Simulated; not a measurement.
An input:

Input:
```yaml
crystal:
  lattice:
    - [1.4369617045, 0.8296302269, 4.9255954408]
    - [-1.4369617045, 0.8296302269, 4.9255954408]
    - [0.0, -1.6592604538, 4.9255954408]
  atoms:
    - { symbol: Mo, position: [0.2432325718, 0.2432325718, 0.2432325718] }
    - { symbol: Mo, position: [0.7567674282, 0.7567674282, 0.7567674282] }
    - { symbol: N, position: [0.0, 0.0, 0.0] }
kpoints:
  mp_grid: { grid: [17, 17, 17] }
  band_path:
    path:
      - [[0.0, 0.0, 0.0], [0.5, 0.5, 0.5], [0.8144203344, 0.1855796656, 0.5]]  # Γ-T-H_2
      - [[0.5, -0.1855796656, 0.1855796656], [0.5, 0.0, 0.0], [0.0, 0.0, 0.0], [0.3427898328, -0.3427898328, 0.0]]  # H_0-L-Γ-S_0
      - [[0.6572101672, 0.0, 0.3427898328], [0.5, 0.0, 0.5], [0.0, 0.0, 0.0]]  # S_2-F-Γ
    npoints: 16
basis: { xc_grid: 2 }
hamiltonian:
  xc: pbesol
  pseudopotentials: { paw: { folder: ./paw }, kind: paw }
scf:
  n_extra_bands: 8
  convergence: { dr2_threshold: 0.0000000001 }
  occupations: { method: gaussian, width: 0.05 }
checkpoint: { write: metal.run }
output:
  forces: true
  stress: true
  eigenvalues: true
  cutoff_correction: 700 eV
  dos:
    e_range: [-15.0, 12.0]
    de: 0.05
    nscf_kmesh: { grid: [25, 25, 25] }
    projected: { site_lists: { cell: [Mo, N] } }
```

Question: How many symmetry operations and irreducible k-points will the run report?

Answer: 12 operations, 489 of 4913 k-points.

Question: With a cutoff of 420 eV, how many plane waves at Γ?

Answer: 683.

It took around 90 core-seconds (rough) on shared server cores.

Space group R-3m. The first step of the workflow began from a Materials Project structure, measured or hypothetical; the Crystallography Open Database copy checked does not list it. COD files the formula under space group No. 141, so this cell is another polymorph or a model. Whether it is the stable phase at ambient conditions was not checked. The cell was relaxed with PBEsol under the symmetry of its start; of distortions, only those at the zone centre were tested. No spin polarisation was allowed. With an odd number of electrons in the cell and no spin polarisation, the count alone makes it a metal.

Potentials: the earlier of the program's two PAW sets. The files were generated under PBE; for other functionals the program regenerates the frozen cores, and for LDA and PBEsol the local potential too.

The program is a plane-wave DFT code.
